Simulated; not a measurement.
VN:
```xyz
4
Lattice="2.8985 0.0000 0.0000 0.0000 2.8985 0.0000 0.0000 0.0000 5.2670" Properties=species:S:1:pos:R:3 pbc="T T T"
V      0.0000     1.4492     0.0000
V      1.4492     0.0000     2.6335
N      0.0000     0.0000     1.3168
N      0.0000     0.0000     3.9503
```
The run is spin-polarised; directions of the spins, atom by atom: ↑ ↑ 0 0.

Relaxed with HSE06. Special points in fractions of this cell's reciprocal vectors: Γ (0.000, 0.000, 0.000); X (0.000, 0.500, 0.000); M (0.500, 0.500, 0.000); Z (0.000, 0.000, 0.500); R (0.000, 0.500, 0.500); A (0.500, 0.500, 0.500).

**Question.** List the band energies nearest the Fermi level at these points for DFT-HSE06 with PAW potentials.

**Answer.** In eV from the Fermi level; about four levels below and three above (degenerate sets whole), none deeper than 8.9 eV; points with the same levels are listed once.

```csv
k,below,above
Γ ↑,-1.29 -0.99 -0.80 -0.68,1.89 1.89 2.63
X ↑,-3.05 -2.59 -1.82 -0.30,1.65 1.81 2.58
M ↑,-3.24 -3.24 -1.82 -1.60 -1.60,1.76 2.28 2.77 2.77
Z ↑,-2.35 -2.35 -0.85 -0.85,1.12 1.12 3.56 3.56
R ↑,-1.87 -1.06 -0.65 -0.52,1.90 2.05 2.83
A ↑,-4.61 -4.61 -0.80 -0.80,0.47 0.47 2.50 2.50
Γ ↓,-2.18 -2.18 -1.25 -1.24,1.05 3.12 3.12
X ↓,-4.34 -3.05 -2.58 -0.74,2.49 3.02 3.27
M ↓,-4.42 -3.71 -3.71 -0.47,2.31 2.31 3.03
Z ↓,-2.61 -2.61 -1.74 -1.74,2.69 2.69 4.37 4.37
R ↓,-4.84 -3.29 -1.40 -0.78,2.14 2.61 3.10
A ↓,-5.47 -5.47 -4.56 -4.56,0.51 0.51 3.60 3.60
```

Space group P4_2/mmc. A made-up cell: these elements were put on the sites of a structure type; neither database checked (COD, Materials Project) lists it. It is not the phase usual at ambient conditions (space group No. 225). The cell was relaxed with HSE06 under the symmetry of its start; its stability against distortions is not shown here. Magnetic state: ferromagnetic, the only order run, not a proven ground state. Other orbital occupations within this spin state were not tried. The hybrid run found no gap, on a coarse k-mesh.

Potentials: the later of the program's two PAW sets.
